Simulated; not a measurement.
The relaxed structure here is a generated cell of Ag: the first start was made by placing the elements on the sites of a structure type, and the end was not matched to a known phase here, so it may be hypothetical. Known forms of Ag include space group No. 225.

A relaxed structure of Ag. Space group Pm-3n (No. 223). Level of theory: PBE (plane waves to 420 eV, PAW, scalar-relativistic).

```xyz
8
Lattice="5.2849 0.0000 0.0000 0.0000 5.2849 0.0000 0.0000 0.0000 5.2849" Properties=species:S:1:pos:R:3 pbc="T T T"
Ag     1.3212     0.0000     2.6424
Ag     3.9636     0.0000     2.6424
Ag     0.0000     2.6424     1.3212
Ag     0.0000     2.6424     3.9636
Ag     2.6424     1.3212     0.0000
Ag     2.6424     3.9636     0.0000
Ag     0.0000     0.0000     0.0000
Ag     2.6424     2.6424     2.6424
```

| Item | Result |
|---|---|
| Volume per atom | 18.45 Å³ |
| Band gap | zero (metallic) |
| Density of states at the Fermi level | about 0.28 states/eV/atom (0.05 eV Fermi–Dirac broadening, 9×9×9 k-mesh) |
| Shortest distances | Ag–Ag 2.64 Å |
| k-mesh | 9×9×9 |

No spin polarisation in the result.

The run could not lose the symmetry of its start, so the end can be a saddle point.

All atoms sit on sites fixed by symmetry, so only the cell could relax.
